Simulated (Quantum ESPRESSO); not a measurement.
```yaml
crystal:
  lattice:
    - [2.09559, -6.87242, 0.00000]
    - [2.09559, 6.87242, 0.00000]
    - [0.00000, 0.00000, 5.68795]
  atoms:
    - { symbol: Ba, position: [0.63721, 0.36279, 0.75000] }
    - { symbol: Ba, position: [0.36279, 0.63721, 0.25000] }
    - { symbol: Mg, position: [0.90405, 0.09595, 0.75000] }
    - { symbol: Mg, position: [0.09595, 0.90405, 0.25000] }
    - { symbol: H, position: [0.81128, 0.18872, 0.99085] }
    - { symbol: H, position: [0.18872, 0.81128, 0.00915] }
    - { symbol: H, position: [0.18872, 0.81128, 0.49085] }
    - { symbol: H, position: [0.81128, 0.18872, 0.50915] }
    - { symbol: H, position: [0.41602, 0.58398, 0.75000] }
    - { symbol: H, position: [0.58398, 0.41602, 0.25000] }
    - { symbol: H, position: [0.00000, 0.00000, 0.00000] }
    - { symbol: H, position: [0.00000, 0.00000, 0.50000] }
```
The geometry is a computed Materials Project entry, not a measured one. It is BaMgH4 in Cmcm; whether this form has been observed was not checked. Stability against distortions was not tested.

A lattice sum over point charges, one formal value an element (Ba +2, Mg +2, H -1), with no Sternheimer factor, costs far less than a self-consistent run. Taken along the main axis of each site's self-consistent tensor, it gives:

| site | V along that axis, point charges (a.u.) |
|---|---|
| Ba (atoms 1, 2) | 0.002 |
| Mg (atoms 3, 4) | 0.021 |
| H1 (atoms 5, 6, 7, 8) | 0.047 |
| H2 (atoms 9, 10) | 0.071 |
| H3 (atoms 11, 12) | 0.108 |

How do the values of a PBE PAW density (pw.x of a modified build of Quantum ESPRESSO, JTH datasets) with the all-electron reconstruction of Petrilli and co-workers compare?


| site | Vzz, PAW (a.u.) | PAW over point charges |
|---|---|---|
| Ba | 0.356 | – |
| Mg | 0.208 | 9.7 |
| H1 | 0.029 | 0.6 |
| H2 | 0.036 | 0.5 |
| H3 | 0.068 | 0.6 |
  Cores are frozen. Against all-electron runs on small test molecules, this scheme's |Vzz| missed by −3 to +1 % on H. Ba, Mg had no test against all-electron runs. Spin–orbit coupling is left out, a limit on Ba.
